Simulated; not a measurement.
A slice through ZnSiP2 (chalcopyrite). The slice is one period of a (100) plane (indices of the conventional cell) through atoms, with edges u (5.38 Å) and v (10.47 Å, at 90° to u); positions are given as fractions (u, v).

All values below come from r2SCAN (plane waves to 500 eV, PAW, scalar-relativistic). k mesh 9×9×9. Near the nuclei the fields are pseudised (PAW); where an atom keeps semicore shells as valence, they peak there. Relaxed ZnSiP2 has the space group of a phase filed in the COD or a table of measured cells, and wasn't matched to it further. ZnSiP2 was relaxed with its symmetry unable to fall.

```
|------::..  ..::----|
|------::::..::::----|
|..::::----------::::|
|  ..::----------::..|
|    ..----  ----..  |
|    ..----------..  |
|....::::------::::..|
|--::::::::..::::::::|
|**==--::..  ..::--==|
|@@**--..      ..--**|
|**==::..      ..::==|
|--::::::......::::::|
|....::::::--::::::..|
|    ..::==**==::..  |
|    ..--**@@**--..  |
|  ..::--==**==--::..|
|..::::::::--::::::::|
|----::::......::::--|
|------..      ..----|
|  ----..      ..----|
```
Scale: ten equal steps from -1.63 (start of ' ') to 1.66 (end of '@'), in the order ' .:-=+*#%@'. Values: log₁₀ of the valence density in e/Å³. The map has 10 points along u (two characters each, u = 0 at the left) and 20 along v (v = 0 in the bottom row). The scale is logarithmic, as a density can span decades between atoms and voids.

**Question.** Locate and name the atoms in the plane.

**Answer.** Zn at (0.00, 0.50); Zn at (0.50, 0.25); Si at (0.00, 0.00); Si at (0.50, 0.75).
